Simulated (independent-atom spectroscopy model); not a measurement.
Model calculation of the angle-resolved photoelectron peak ratio of a uniform film on a substrate, with effective attenuation lengths from TPP-2M inelastic mean free paths (nominal band gaps) corrected for elastic scattering by the single-scattering albedo, Dirac-Hartree-Slater cross sections, magic-angle geometry in the dipole approximation. Angles are from the surface normal. Film Sc (2.77 g/cm³) on Si (2.33 g/cm³), photon energy 1486.7 eV, peaks Sc 2p3/2 (film) and Si 2s (substrate).

Attenuation lengths: 2.44 nm for the film peak in the film, 2.92 nm for the substrate peak in the film and 2.75 nm in the substrate.

**Question.** The model is R = R∞·[1 − exp(−d/(L_f cos θ))]/exp(−d/(L_s cos θ)), with L_f and L_s the lengths of the film and substrate peaks in the film, and R∞ = 2.851 the ratio of the two bulk signals. How thick is the film?

```csv
emission angle (°),film/substrate ratio
0,1.67
10,1.70
20,1.80
30,1.98
40,2.31
45,2.55
50,2.88
55,3.36
```

**Answer.** d = 1.2 nm. At normal emission 1 − exp(−d/L_f) = 0.388 and exp(−d/L_s) = 0.663, which gives R ≈ 1.67.
